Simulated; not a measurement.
Here is the system:

SiOs:
```cif
data_OsSi
_chemical_formula_sum 'Si1 Os1'
_space_group_name_H-M_alt 'Pm-3m'
_space_group_IT_number 221
_space_group_name_Hall '-P 4 2 3'
_cell_length_a 2.91927
_cell_length_b 2.91927
_cell_length_c 2.91927
_cell_angle_alpha 90.000
_cell_angle_beta 90.000
_cell_angle_gamma 90.000
loop_
_atom_site_label
_atom_site_type_symbol
_atom_site_symmetry_multiplicity
_atom_site_Wyckoff_symbol
_atom_site_fract_x
_atom_site_fract_y
_atom_site_fract_z
_atom_site_occupancy
Si1 Si 1 b 0.50000 0.50000 0.50000 1
Os1 Os 1 a 0.00000 0.00000 0.00000 1
```

This is the LDA-relaxed structure.

Q: All from DFT-LDA with PAW potentials, unless another level is named. Predict the electronic character.

A: metallic (no gap).

Q: Give the density of states at the Fermi level.

A: 0.12 states/eV per atom (mean over ±0.08 eV).

Q: Predict the formation energy from the elements (no fitted shifts).

A: -0.40 eV/atom.

The workflow started from a Materials Project entry (that database holds measured and hypothetical structures alike); the Crystallography Open Database copy checked does not list it. COD files the formula under space group No. 198. Its standing as an ambient phase is unchecked. The LDA relaxation kept the symmetry of its start; its stability against distortions is not shown here. The run is not spin-polarised. The references are the lowest solids computed at this level, not always the standard phases. Scalar-relativistic: spin–orbit coupling is off unless named, which matters more the heavier the elements.

Potentials: the later of the program's two PAW sets.
